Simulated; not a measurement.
SiS2 in space group Pnnm (No. 58; Si on 2a, S on 4g) under volume change, DFT-HSE06 with PAW potentials, shape and atoms relaxed at each volume.

```csv
V (Å³/atom),E − E(relaxed) (meV/atom),P (GPa)
15.406,35.8,8.77
15.913,14.2,5.02
16.421,?,?
16.929,0.0,0.00
17.437,2.4,-1.36
17.945,?,?
18.453,15.8,-2.59
```

### Question
Fill in the missing entries.

### Answer

- 16.421, E − E(relaxed) (meV/atom): 3.1
- 16.421, P (GPa): 2.11
- 17.945, E − E(relaxed) (meV/atom): 8.1
- 17.945, P (GPa): -2.22

### Question
What does a third-order Birch–Murnaghan fit give for V₀, B₀ and B′?

### Answer
V₀ = 16.95 Å³/atom, B₀ = 55.0 GPa, B′ = 12.0.

The cell is a constructed one: a structure type filled with these elements; neither database checked (COD, Materials Project) lists it. COD files the formula under space group No. 72, 122, so this cell is another polymorph or a model. Its standing as an ambient phase is unchecked. The HSE06 relaxation kept the symmetry of its start; its stability against distortions is not shown here.

Potentials: the later of the program's two PAW sets.
